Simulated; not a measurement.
C (P6_3/mmc), relaxed with r²SCAN (plane waves, PAW): a = b = 4.4360 Å, c = 2.5220 Å, α = β = 90.00°, γ = 120.00°.

| Item | Value |
|---|---|
| gap (eV) | 2.44 |
| B₀ by P(V) fit (GPa) | 329 |
| K_Hill (GPa) | 334 |
| G_Hill (GPa) | 298 |
| electron conductivity mass (mₑ) | 0.19 |
| Θ_D (K) | 1760 |

Q: The same phase is relaxed and computed with PBEsol in the same code. What are the cell and these values now?

A: a = b = 4.4356 Å, c = 2.5195 Å, α = β = 90.00°, γ = 120.00°.

- gap (eV): 2.24
- B₀ by P(V) fit (GPa): 326
- K_Hill (GPa): 331
- G_Hill (GPa): 288
- electron conductivity mass (mₑ): 0.20
- Θ_D (K): 1730

Not the usual ambient phase: C, P6_3/mmc (C on 6h). All cells were relaxed under the symmetry of their starts (and spin orders); stability against distortions was not tested throughout.

Potentials: the earlier of the program's two PAW sets. The files were generated under PBE; for other functionals the program regenerates the frozen cores, and for LDA and PBEsol the local potential too.

The program is a plane-wave DFT code.
